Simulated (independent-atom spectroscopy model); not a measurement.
**Neutron scattering length density of Y₂Cl₃**

Material: Y₂Cl₃, density 3.586 g/cm³ (from a DFT-relaxed cell). Calculated from tabulated bound coherent scattering lengths (real part) and cross sections, with absorption scaled as 1/v; nuclear scattering only.

Wavelength 6 Å.

| Property | Result |
| --- | --- |
| Scattering length density | 3.36 × 10⁻⁶ Å⁻² |
| Critical q | 0.0130 Å⁻¹ |
| Absorption coefficient | 2.61 cm⁻¹ |
| Incoherent coefficient | 0.123 cm⁻¹ |
| N × coherent cross section (no crystal structure) | 0.378 cm⁻¹ |
| 1/e length, absorption and incoherent | 3.65 mm |
| X-ray scattering length density at Cu Kα (rₑNΣf₁, Henke) | 27.7 × 10⁻⁶ Å⁻² |
